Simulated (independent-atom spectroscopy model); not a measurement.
## Microprobe k-ratios of TiSi₂

Material: TiSi₂, density 4.02 g/cm³ (nominal value). Simulated microprobe data: single-scattering Monte Carlo (8000 tracks, Dirac elastic cross sections, Joy-Luo stopping), k-ratios against notional pure-element standards, absorption on the way out, no fluorescence or Coster-Kronig feeding. H to Be give no line.

Beam 20 keV at normal incidence, take-off angle 40°.

```tsv
line	mass share (%)	k-ratio	k / mass fraction	escaping fraction	mean depth (nm)
Ti Kα	46.0	0.414	0.90	0.91	660
Si Kα	54.0	0.462	0.86	0.69	750
```

Run: 0.78 s of CPU time on 1 thread of Intel(R) Xeon(R) Processor @ 2.60GHz (shared host), peak memory 0.87 GiB. The time includes the standards where they had not yet been cached.
